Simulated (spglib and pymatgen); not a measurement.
Total pair distribution g(r) of the ideal crystal, all pairs weighted alike, broadened by a Gaussian of σ = 0.08 Å:

```
r (Å) | g(r)
      2.1 |  0.00
      2.2 | # 0.19
      2.3 | ############# 2.17
      2.4 | ############################## 5.18
      2.5 | ############### 2.60
      2.6 | ## 0.27
      2.7 |  0.01
      2.8 |  0.00
      2.9 |  0.02
      3.0 | ### 0.54
      3.1 | ################### 3.21
      3.2 | ########################### 4.63
      3.3 | ######### 1.49
      3.4 | # 0.10
      3.5 |  0.00
      3.6 |  0.01
      3.7 | # 0.25
      3.8 | ###### 1.04
      3.9 | ########## 1.73
      4.0 | ############ 2.00
      4.1 | #### 0.75
      4.2 |  0.07
      4.3 | # 0.23
      4.4 | ####### 1.20
      4.5 | ######## 1.30
      4.6 | ## 0.29
      4.7 |  0.02
      4.8 | # 0.16
      4.9 | ##### 0.82
      5.0 | ########### 1.84
      5.1 | ############### 2.56
      5.2 | ####### 1.17
      5.3 | # 0.16
      5.4 | ### 0.55
      5.5 | ######## 1.47
      5.6 | ##### 0.83
      5.7 | ## 0.32
      5.8 | ######### 1.56
      5.9 | ############## 2.45
      6.0 | ##### 0.92
```

**Question.** To which candidate does the pair distribution belong?
A) WS2, P6₃/mmc (No. 194), a = b = 3.1842 Å, c = 12.9783 Å, α = β = 90.00°, γ = 120.00°
B) BeS, F-43m (No. 216), a = b = c = 4.8703 Å, α = β = γ = 90.00°
C) HgS, F-43m (No. 216), a = b = c = 5.9393 Å, α = β = γ = 90.00°

**Answer.** A, WS2, P6₃/mmc (No. 194), a = b = 3.1842 Å, c = 12.9783 Å, α = β = 90.00°, γ = 120.00°

Other candidates: BeS, DFT-relaxed, Materials Project mp-422; HgS, DFT-relaxed, Materials Project mp-1123.

The structure is the DFT-relaxed one (GGA, GGA+U or r2SCAN) of Materials Project entry mp-224. By spglib and pymatgen, symprec 0.01 Å.
